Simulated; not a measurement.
# An input for PbSe with Cs replacing Pb

```yaml
crystal:
  lattice:
    - [0.0, 9.18195, 9.18195]
    - [9.18195, 0.0, 9.18195]
    - [9.18195, 9.18195, 0.0]
  atoms:
    - { symbol: Cs, position: [0.0, 0.0, 0.0] }
    - { symbol: Pb, position: [0.0, 0.0, 0.3333333333] }
    - { symbol: Pb, position: [0.0, 0.0, 0.6666666667] }
    - { symbol: Pb, position: [0.0, 0.3333333333, 0.0] }
    - { symbol: Pb, position: [0.0, 0.3333333333, 0.3333333333] }
    - { symbol: Pb, position: [0.0, 0.3333333333, 0.6666666667] }
    - { symbol: Pb, position: [0.0, 0.6666666667, 0.0] }
    - { symbol: Pb, position: [0.0, 0.6666666667, 0.3333333333] }
    - { symbol: Pb, position: [0.0, 0.6666666667, 0.6666666667] }
    - { symbol: Pb, position: [0.3333333333, 0.0, 0.0] }
    - { symbol: Pb, position: [0.3333333333, 0.0, 0.3333333333] }
    - { symbol: Pb, position: [0.3333333333, 0.0, 0.6666666667] }
    - { symbol: Pb, position: [0.3333333333, 0.3333333333, 0.0] }
    - { symbol: Pb, position: [0.3333333333, 0.3333333333, 0.3333333333] }
    - { symbol: Pb, position: [0.3333333333, 0.3333333333, 0.6666666667] }
    - { symbol: Pb, position: [0.3333333333, 0.6666666667, 0.0] }
    - { symbol: Pb, position: [0.3333333333, 0.6666666667, 0.3333333333] }
    - { symbol: Pb, position: [0.3333333333, 0.6666666667, 0.6666666667] }
    - { symbol: Pb, position: [0.6666666667, 0.0, 0.0] }
    - { symbol: Pb, position: [0.6666666667, 0.0, 0.3333333333] }
    - { symbol: Pb, position: [0.6666666667, 0.0, 0.6666666667] }
    - { symbol: Pb, position: [0.6666666667, 0.3333333333, 0.0] }
    - { symbol: Pb, position: [0.6666666667, 0.3333333333, 0.3333333333] }
    - { symbol: Pb, position: [0.6666666667, 0.3333333333, 0.6666666667] }
    - { symbol: Pb, position: [0.6666666667, 0.6666666667, 0.0] }
    - { symbol: Pb, position: [0.6666666667, 0.6666666667, 0.3333333333] }
    - { symbol: Pb, position: [0.6666666667, 0.6666666667, 0.6666666667] }
    - { symbol: Se, position: [0.1666666667, 0.1666666667, 0.1666666667] }
    - { symbol: Se, position: [0.1666666667, 0.1666666667, 0.5] }
    - { symbol: Se, position: [0.1666666667, 0.1666666667, 0.8333333333] }
    - { symbol: Se, position: [0.1666666667, 0.5, 0.1666666667] }
    - { symbol: Se, position: [0.1666666667, 0.5, 0.5] }
    - { symbol: Se, position: [0.1666666667, 0.5, 0.8333333333] }
    - { symbol: Se, position: [0.1666666667, 0.8333333333, 0.1666666667] }
    - { symbol: Se, position: [0.1666666667, 0.8333333333, 0.5] }
    - { symbol: Se, position: [0.1666666667, 0.8333333333, 0.8333333333] }
    - { symbol: Se, position: [0.5, 0.1666666667, 0.1666666667] }
    - { symbol: Se, position: [0.5, 0.1666666667, 0.5] }
    - { symbol: Se, position: [0.5, 0.1666666667, 0.8333333333] }
    - { symbol: Se, position: [0.5, 0.5, 0.1666666667] }
    - { symbol: Se, position: [0.5, 0.5, 0.5] }
    - { symbol: Se, position: [0.5, 0.5, 0.8333333333] }
    - { symbol: Se, position: [0.5, 0.8333333333, 0.1666666667] }
    - { symbol: Se, position: [0.5, 0.8333333333, 0.5] }
    - { symbol: Se, position: [0.5, 0.8333333333, 0.8333333333] }
    - { symbol: Se, position: [0.8333333333, 0.1666666667, 0.1666666667] }
    - { symbol: Se, position: [0.8333333333, 0.1666666667, 0.5] }
    - { symbol: Se, position: [0.8333333333, 0.1666666667, 0.8333333333] }
    - { symbol: Se, position: [0.8333333333, 0.5, 0.1666666667] }
    - { symbol: Se, position: [0.8333333333, 0.5, 0.5] }
    - { symbol: Se, position: [0.8333333333, 0.5, 0.8333333333] }
    - { symbol: Se, position: [0.8333333333, 0.8333333333, 0.1666666667] }
    - { symbol: Se, position: [0.8333333333, 0.8333333333, 0.5] }
    - { symbol: Se, position: [0.8333333333, 0.8333333333, 0.8333333333] }
total_charge: -1
kpoints:
  mp_gri: { grid: [2, 2, 2] }
scf:
  occupations: { method: fermi_dirac, width: 0.01 }
  max_iter: 80
hamiltonian:
  xc: pbe
  pseudopotentials: { kind: paw }
output:
  forces: true
  stress: true
  populations: true
  efg:
    quadrupole_moments_barn: { Cs: -0.00343 }
    contact_densities: true
```

```sh
dft run input.yaml --threads 4 --pin off --max-ram 10240MiB --backend cpu --events-out ev --progress --plain --runs-dir out
```

Task: What happens when this input is run?

Result: The program refused the input. The input holds a misspelt key. The program says:

```
Error: YAML parse error: error: line 63 column 3: unknown field `mp_gri`, expected one of mp_grid, list, band_path, initial_grid, further_shifts
  --> <input>:63:3
   |
61 | total_charge: -1
62 | kpoints:
63 |   mp_gri: { grid: [2, 2, 2] }
   |   ^ unknown field `mp_gri`, expected one of mp_grid, list, band_path, initial_grid, further_shifts
64 | scf:
65 |   occupations: { method: fermi_dirac, width: 0.01 }
   |
```

Against a sound input the change was `kpoints.mp_grid`: mp_grid → mp_gri; `scf.max_iter`: not typed → 80.

With the sound settings the run converges and gives V_zz (10²¹ V/m²) Pb2 2.01 (η 0.05), Pb5 -0.068 (η 0.00), Pb15 -7.34 (η 0.00), Se30 -11.17 (η 0.00), Se32 0.94 (η 0.37), and under 0.004 at the other sites; a site carries the number of its first atom in the input. The defect repeats with the cell of 54 atoms, so it feels its images: sites between two images don't show the values beside a lone defect, and zeros or small values of η there can come from the images' arrangement. A uniform background compensates the cell's charge. Spin–orbit coupling is left out, which by the program's warning shifts gradients at and beside heavy atoms such as Pb by some per cent, and by up to a factor of two. With a gap of 0.5 eV on this mesh, small gradients can still move by 0.1 × 10²¹ V/m² or more as the k-mesh gets denser. The neighbours have not yet relaxed around the defect (largest force 1.2 eV/Å), so a real crystal will differ.
